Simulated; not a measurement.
CdTe:
```yaml
crystal:
  lattice:
    - [0.00000, 3.24489, 3.24489]
    - [3.24489, 0.00000, 3.24489]
    - [3.24489, 3.24489, 0.00000]
  atoms:
    - { symbol: Cd, position: [0.00000, 0.00000, 0.00000] }
    - { symbol: Te, position: [0.75000, 0.75000, 0.75000] }
```

Relaxed with PBEsol. Special points in fractions of this cell's reciprocal vectors: Γ (0.000, 0.000, 0.000); X (0.500, 0.000, 0.500); U (0.625, 0.250, 0.625); K (0.375, 0.375, 0.750); L (0.500, 0.500, 0.500); W (0.500, 0.250, 0.750).

List the band energies nearest the valence-band maximum at these points for DFT-PBEsol with spin–orbit coupling with PAW potentials.

In eV from the valence-band maximum; about four levels below and three above (degenerate sets whole), none deeper than 8.9 eV; points with the same levels are listed once.

```
k                    below                above
-  -----------------------  -------------------
Γ      0.00 0.00 0.00 0.00  0.37 0.37 4.05 4.05
X  -2.33 -2.33 -1.98 -1.98  2.23 2.23 2.33 2.33
U  -3.03 -2.74 -1.83 -1.79       2.52 2.56 4.06
L  -1.33 -1.33 -0.80 -0.80  1.45 1.45 4.79 4.79
W  -2.92 -2.45 -2.45 -2.42       3.69 4.10 4.30
```

Space group F-43m (zinc blende). The cell was relaxed with PBEsol under the symmetry of its start.

Potentials: the earlier of the program's two PAW sets. The files were generated under PBE; for other functionals the program regenerates the frozen cores, and for LDA and PBEsol the local potential too.
